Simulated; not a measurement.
The relaxed structure here is a generated cell of CuI: the first start was made by placing the elements on the sites of a structure type, and the end was not matched to a known phase here, so it may be hypothetical. Known forms of CuI include space group No. 216.

One stationary structure of CuI. Space group Pm-3m (No. 221), CsCl type. All values below come from PBE (plane waves to 420 eV, PAW, scalar-relativistic).

Space group Pm-3m (No. 221); a = 3.653 Å, b = 3.653 Å, c = 3.653 Å, α = 90.00°, β = 90.00°, γ = 90.00°

```json
[
 {"atom": "Cu", "site": "1a", "symmetry": "m-3m", "x": "0.0000", "y": "0.0000", "z": "0.0000"},
 {"atom": "I", "site": "1b", "symmetry": "m-3m", "x": "0.5000", "y": "0.5000", "z": "0.5000"}
]
```

```yaml
volume_per_atom: 24.37 Å³
band_gap: no gap (metallic)
Density of states at the Fermi level: about 0.49 states/eV/atom (0.05 eV Fermi–Dirac broadening, 13×13×13 k-mesh)
shortest_distances: Cu–I 3.16 Å
k-mesh: 13×13×13
```

Band energies at high-symmetry points (eV from the Fermi level; labels of this space group; no spin-orbit coupling), from −5 eV up to 1.5 eV:

| point | energies |
|---|---|
| Γ | -1.94 -1.94 -1.54 -1.54 -1.54 -1.53 -1.53 -1.53 -0.35 |
| X | -2.24 -2.24 -1.84 -1.51 -1.37 0.08 0.08 |
| M | -4.62 -4.62 -2.08 -1.66 -1.66 -1.56 -1.38 -0.34 -0.21 |
| R | -4.17 -4.17 -4.17 -1.37 -1.37 -0.70 -0.70 -0.70 |

No spin polarisation in the result.

The run could not lower the symmetry of its start; a shaken copy of this end point relaxes with PBE to P1 (No. 1), 0.62 eV/atom lower.
